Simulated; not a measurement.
Relaxed TiPbO$_{3}$ (tetragonal-perovskite type, space group P4mm):

```
TiPbO3
1.0
    3.83823     0.00000     0.00000
    0.00000     3.83823     0.00000
    0.00000     0.00000     4.78543
Ti Pb O
1 1 3
Direct
  0.50000   0.50000   0.48123
  0.00000   0.00000   0.04021
  0.50000   0.50000   0.84479
  0.50000   0.00000   0.36989
  0.00000   0.50000   0.36989
```

In this cell atom 3 (O, nearest neighbour Ti at 1.740 Å; its periodic images, 3.8 Å or more away, move with it) is moved by s along Cartesian [110], unit vector (0.707, 0.707, 0.000); all other atoms and the cell stay fixed.

Level of theory: PBE (plane waves to 420 eV, PAW, scalar-relativistic). k mesh 7×7×6 (Γ-centred), Fermi-Dirac smearing 0.05 eV. The energy includes the smearing's −TS. Stress and pressure are positive under compression. F∥ is the force on the atom along that direction. Spin-orbit coupling is left out, though Pb is heavy. The PAW data are the program's earlier set. TiPbO3 is run without spin polarisation. TiPbO3 was relaxed with its symmetry unable to fall. ΔE is measured from the undisplaced structure.

```tsv
s (Å)	ΔE (meV/cell)	F∥ (eV/Å)	P (GPa)
-0.170	?	0.507	-0.13
-0.136	?	0.400	-0.09
-0.102	15.0	0.296	-0.05
-0.068	6.6	0.196	-0.03
-0.034	1.7	0.097	-0.01
0.000	0.0	0.000	-0.01
0.034	1.7	-0.097	-0.01
0.068	6.6	-0.196	-0.03
0.102	15.0	-0.296	-0.05
0.136	?	-0.400	-0.09
0.170	?	-0.507	-0.13
```

### Question
Fill in the missing entries.

### Answer

- -0.170, ΔE (meV/cell): 42.2
- -0.136, ΔE (meV/cell): 26.8
- 0.136, ΔE (meV/cell): 26.8
- 0.170, ΔE (meV/cell): 42.2

(A displaced cell: forces are minus the slopes of the energy, force constants its curvatures, and phonons follow from these.)
